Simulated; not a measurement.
CuCl: cubic, a = 3.1160 Å, b = 3.1160 Å, c = 3.1160 Å, α = 90.00°, β = 90.00°, γ = 90.00°.

Problem. Give the spacings of the planes (3 1 -2) and (1 3 -1) and the angle between them.

Solution. d(3 1 -2) = 0.833 Å, d(1 3 -1) = 0.940 Å, angle between normals 49.9°; both lie in the zone [518].

Problem. Give the spacings of the planes (233) and (012) and the angle between them.

Solution. d(233) = 0.664 Å, d(012) = 1.394 Å, angle between normals 30.9°; both lie in the zone [3 -4 2].

Problem. Give the spacings of the planes (2 -1 -1) and (-2 3 2) and the angle between them.

Solution. d(2 -1 -1) = 1.272 Å, d(-2 3 2) = 0.756 Å, angle between normals 153.0°; both lie in the zone [1 -2 4].

The structure was relaxed: PBEsol, not spin-polarised, no dispersion term. The cell is a decorated prototype, which may or may not be a known phase. By spglib and pymatgen, symprec 0.01 Å.
